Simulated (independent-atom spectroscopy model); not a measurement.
## Electron backscattering and penetration of Ba₄GaSn₃

Material: Ba₄GaSn₃, density 5.087 g/cm³ (from a DFT-relaxed cell). Monte Carlo simulation with 6000 electron tracks, free-atom Dirac elastic cross sections and the Joy-Luo stopping power; no straggling, secondaries or channelling.

Input settings:

```yaml
task: "sem"
elements: ["Ba", "Ga", "Sn"]
counts: [4, 1, 3]
density: 5.087   # g/cm^3
beam_energy: [3, 5, 15]   # keV
tilt: 70   # deg
```

Beam tilt 70° from the normal.

```csv
beam (keV),backscatter coefficient,mean exit energy / beam energy,depth holding 99 % of tracks (nm),median deposition depth (nm),radius holding 90 % of exits (nm)
3,0.63,0.78,90,19,57
5,0.64,0.81,190,44,110
15,0.65,0.84,1100,270,590
```

Run: 0.70 s of CPU time on 1 thread of Intel(R) Xeon(R) Processor @ 2.60GHz (shared host), peak memory 0.87 GiB.
